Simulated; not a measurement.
Ir:
```
Ir
1.0
    0.00000     1.91503     1.91503
    1.91503     0.00000     1.91503
    1.91503     1.91503     0.00000
Ir
1
Direct
  0.00000   0.00000   0.00000
```

Relaxed with PBEsol. Special points in fractions of this cell's reciprocal vectors: Γ (0.000, 0.000, 0.000); X (0.500, 0.000, 0.500); U (0.625, 0.250, 0.625); K (0.375, 0.375, 0.750); L (0.500, 0.500, 0.500); W (0.500, 0.250, 0.750).

Q: List the band energies nearest the Fermi level at these points for DFT-PBEsol with PAW potentials.

A: In eV from the Fermi level; about four levels below and three above (degenerate sets whole), none deeper than 8.9 eV; … stands for higher levels left out; points with the same levels are listed once.

```csv
k,below,above
Γ,-3.99 -3.99 -3.99 -1.24 -1.24,…
X,-8.07 -7.49,0.87 1.48 1.48
U,-7.09 -6.12 -2.98 -0.93,0.58 …
L,-8.26 -4.09 -4.09 -0.88,…
W,-6.40 -4.99 -4.99 -1.88,1.48 …
```

Space group Fm-3m (fcc (Cu type)). The cell was relaxed with PBEsol under the symmetry of its start. The run is not spin-polarised. Scalar-relativistic: spin–orbit coupling is off unless named, which matters more the heavier the elements.

Potentials: the earlier of the program's two PAW sets. The files were generated under PBE; for other functionals the program regenerates the frozen cores, and for LDA and PBEsol the local potential too.
